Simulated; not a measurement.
SnS (space group Pnma)

```
SnS
1.0
   10.98179     0.00000     0.00000
    0.00000     3.95429     0.00000
    0.00000     0.00000     4.18376
Sn S
4 4
Direct
  0.11789   0.75000   0.89142
  0.88211   0.25000   0.10858
  0.38211   0.25000   0.39142
  0.61789   0.75000   0.60858
  0.85386   0.75000   0.52561
  0.14614   0.25000   0.47439
  0.64614   0.25000   0.02561
  0.35386   0.75000   0.97439
```

A phonon eigenvector at Γ is frozen into this cell: atom i moves by Q times the vector below, so Q is the largest atomic displacement, in Å. The cell is held.

```tsv
atom	x	y	z
Sn1	-0.907	0.000	-0.421
Sn2	0.907	0.000	0.421
Sn3	-0.907	0.000	0.421
Sn4	0.907	0.000	-0.421
S5	0.801	0.000	0.130
S6	-0.801	0.000	-0.130
S7	0.801	0.000	-0.130
S8	-0.801	0.000	0.130
```

Level of theory: LDA (plane waves to 420 eV, PAW, scalar-relativistic). k mesh 3×8×8 (Γ-centred), Fermi-Dirac smearing 0.05 eV. The energy includes the smearing's −TS. SnS was relaxed with its symmetry unable to fall. The zero of ΔE is the undisplaced structure.

The scan covers Q from -0.280 to 0.280 Å in 13 points.

Problem. Is the energy the same for equal positive and negative displacements?

Solution. Even: the same for both signs.

Problem. Which space group does the distorted structure have?

Solution. P2_1/m (No. 11), lowered from Pnma.

Problem. Is this a single well or a double well?

Solution. A single well with its minimum at or next to zero displacement.

Problem. What is the energy change at Q = 0.280 Å?

Solution. 446 meV/cell.

Problem. What harmonic wavenumber does the curvature at Q = 0 give?

Solution. 70 cm⁻¹.

(A displaced cell: forces are minus the slopes of the energy, force constants its curvatures, and phonons follow from these.)
